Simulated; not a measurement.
Ag:
```xyz
1
Lattice="2.7468 0.0000 0.0000 -1.3734 2.3788 0.0000 0.0000 0.0000 26.0000" Properties=species:S:1:pos:R:3 pbc="T T F"
Ag     0.0000     0.0000    13.0000
```
Free-standing layer in the xy plane with vacuum along z and no interaction between images.

In-plane strain on the r²SCAN+D4-relaxed layer, atoms relaxed; r²SCAN+D4 (plane waves, PAW). Strained cells keep their symmetry and size, so buckling under compression is not allowed; words on stability below refer to the unstrained layer.

| strain x / y (%) | ΔE (meV/atom) | tension xx (N/m) | tension yy (N/m) | work function (eV) |
|---|---|---|---|---|
| -4 / -4 | 70.1 | -4.88 | -4.88 | 4.49 |
| -2 / -2 | … | … | … | … |
| -1 / 0 | 1.4 | -0.68 | -0.27 | 4.56 |
| 0 / 0 | 0.0 | -0.01 | -0.01 | 4.57 |
| 1 / 0 | 1.2 | 0.60 | 0.24 | 4.57 |
| 2 / 2 | 13.2 | 1.53 | 1.53 | 4.59 |
| 4 / 4 | … | … | … | … |

Problem. Complete the blanks.

Solution. 
- -2 / -2, ΔE (meV/atom): 16.0
- -2 / -2, tension xx (N/m): -2.09
- -2 / -2, tension yy (N/m): -2.09
- -2 / -2, work function (eV): 4.54
- 4 / 4, ΔE (meV/atom): 48.7
- 4 / 4, tension xx (N/m): 2.63
- 4 / 4, tension yy (N/m): 2.63
- 4 / 4, work function (eV): 4.60

Space group P6/mmm (flat triangular-type). The layer was typed in or built on a layer type; whether it exists free-standing was not checked. It is flat by the symmetry kept. Symmetry was held in the r²SCAN+D4 relaxation; its stability against distortions is not shown here. No spin polarisation was allowed. The pairwise dispersion correction was not fitted to metals.

Potentials: the later of the program's two PAW sets.
